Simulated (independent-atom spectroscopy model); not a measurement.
## Microprobe k-ratios of K₃ScV₂O₈

Material: K₃ScV₂O₈, density 3.028 g/cm³ (from a cell in the Crystallography Open Database). Simulated microprobe data: single-scattering Monte Carlo (8000 tracks, Dirac elastic cross sections, Joy-Luo stopping), k-ratios against notional pure-element standards, absorption on the way out, no fluorescence or Coster-Kronig feeding. H to Be give no line. Absorption of lines under 1 keV comes from tables that are poor there, so their k-ratios are uncertain by tens of per cent; lines near an edge of the matrix are ill-defined too.

Beam 20 keV at normal incidence, take-off angle 52.5°.

```
 line  mass share (%)  k-ratio  k / mass fraction  escaping fraction  mean depth (nm)
 K Kα            29.9    0.288               0.96               0.93              930
Sc Kα            11.5   0.0997               0.87               0.89              890
 V Kα            26.0    0.220               0.85               0.92              860
 O Kα            32.6   0.0498               0.15               0.08             1100
```

Run: 1.1 s of CPU time on 1 thread of Intel(R) Xeon(R) Processor @ 2.60GHz (shared host), peak memory 0.87 GiB. The time includes the standards where they had not yet been cached.
